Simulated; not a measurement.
According to LDA in a plane-wave PAW code, BN in the hexagonal phase (P6_3mc; Pearson symbol hP12) relaxes to a = 2.529 Å, c = 12.443 Å. B on 2a has 4 nearest neighbours from 1.55 Å (tetrahedral); B on 2b has 4 nearest neighbours from 1.55 Å (tetrahedral); B on 2b has 4 nearest neighbours from 1.55 Å (tetrahedral); N on 2a has 4 nearest neighbours from 1.55 Å (tetrahedral). Against the elements it lies at -1.52 eV/atom, with no fitted shifts.

It is gapped at this level: 5.14 eV (indirect). The valence maximum lies at Γ and the conduction minimum at M (3 equivalent valleys). The electron mass is 0.35, 0.89, 1.7 mₑ (principal values).

An equation-of-state fit gives a bulk modulus of 402 GPa. The relaxed-ion elastic constants in GPa are C11 = 975, C12 = 151, C13 = 78.5, C33 = 1050, C44 = 361. The elastic constants imply a Debye temperature near 1930 K. Perturbation theory gives ε∞ = 4.56 (xx = yy), 4.63 (zz). Letting the ions move raises it to ε0 = 6.66 (xx = yy), 6.85 (zz). Born charges are B +1.84 to +1.89, N -1.88 to -1.85 e. The phonon dispersion is stable (no imaginary branch). Without the LO–TO term the highest mode at Γ lies at 1282 cm^-1.

A made-up cell: these elements were put on the sites of a structure type. Its sites differ from those of the usual phase in this space group: another stacking or structure type. The cell was relaxed with LDA under the symmetry of its start. The references are the lowest solids computed at this level, not always the standard phases (solids in place of the gases).

Potentials: the later of the program's two PAW sets.
